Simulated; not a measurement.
NbCl4:
```
CELL_PARAMETERS angstrom
      5.95258     3.40898     0.00000
     -5.95258     3.40898     0.00000
     -5.48714     0.00000     6.16830
ATOMIC_POSITIONS crystal
  Nb 0.78061 0.78061 0.00000
  Nb 0.21939 0.21939 0.00000
  Cl 0.31357 0.68643 0.84339
  Cl 0.68643 0.31357 0.15661
  Cl 0.21357 0.78643 0.17905
  Cl 0.78643 0.21357 0.82095
  Cl 0.27336 0.21602 0.30449
  Cl 0.72664 0.78398 0.69551
  Cl 0.21602 0.27336 0.69551
  Cl 0.78398 0.72664 0.30449
```

Relaxed with r²SCAN+D4.

Task: Give charges and volumes of the independent atoms from Bader basins, DFT-r²SCAN+D4 with PAW potentials.

Result: 

| atom | Bader charge (e) | Bader volume (Å³) |
|---|---|---|
| Nb1 | +2.11 | 11.9 |
| Cl3 | -0.59 | 27.3 |
| Cl5 | -0.53 | 26.6 |
| Cl7 | -0.50 | 29.6 |

Space group C2/m. The first step of the workflow began from a Materials Project structure, measured or hypothetical; the Crystallography Open Database files this formula in space group No. 12, but the cells were not matched. Its standing as an ambient phase is unchecked. The r²SCAN+D4 relaxation kept the symmetry of its start; whether a distortion lowers the energy is not shown. No spin polarisation was allowed.

Potentials: the later of the program's two PAW sets.
